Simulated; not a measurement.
CuCl:
```yaml
crystal:
  lattice:
    - [0.00000, 2.67871, 2.67871]
    - [2.67871, 0.00000, 2.67871]
    - [2.67871, 2.67871, 0.00000]
  atoms:
    - { symbol: Cu, position: [0.00000, 0.00000, 0.00000] }
    - { symbol: Cl, position: [0.75000, 0.75000, 0.75000] }
```

Relaxed with r²SCAN.

### Question
Map the valence electron density (e/Å³), cut off at 1 on the plane through (0.000, 0.000, 0.000) spanned by u = [1, 0, 0] and v = [-1, 1, 1] in lattice vectors, from plane-wave PAW r²SCAN.

### Answer
x is the fraction of u, y of v (the angle between them is 90°; rows are the nearest grid lines); atoms in the plane: Cu at (0.00, 0.00), Cl at (0.50, 0.75).
```
|@@@@@-........-@@@@@|
|@@@@%-:::--:::-%@@@@|
|@@@@+--=+**+=--+@@@@|
|@%+-=+@@@@@@@@+=-+%@|
|::::=#@@@@@@@@#=::::|
|...:=%@@@##@@@%=:...|
|  .:-#@@@==@@@#-:.  |
|   .-*@@@@@@@@*-.   |
|   .:+@@@@@@@@+:.   |
|    .:-+#@@#+-:.    |
|     ..:-==-:..     |
|       ..::..       |
|         ..         |
|                    |
|                    |
|                    |
|                    |
|                    |
|...              ...|
|:::.            .:::|
|@%+-.          .-+%@|
|@@@@+:.      .:+@@@@|
|@@@@%:.      .:%@@@@|
|@@@@@-........-@@@@@|
```
Scale: ten equal steps from 0.014 (start of ' ') to 1.00 (end of '@'), in the order ' .:-=+*#%@'; x runs from 0.000 to 1.00, y from 0.000 (bottom) to 1.00 (top).

The density is the valence pseudo-density with augmentation charge, so density and ELF within about 1 Å of a nucleus are not all-electron values.

Space group F-43m (zinc blende). The r²SCAN relaxation kept the symmetry of its start; phonons on a q-mesh show no instability. No spin polarisation was allowed.

Potentials: the earlier of the program's two PAW sets.
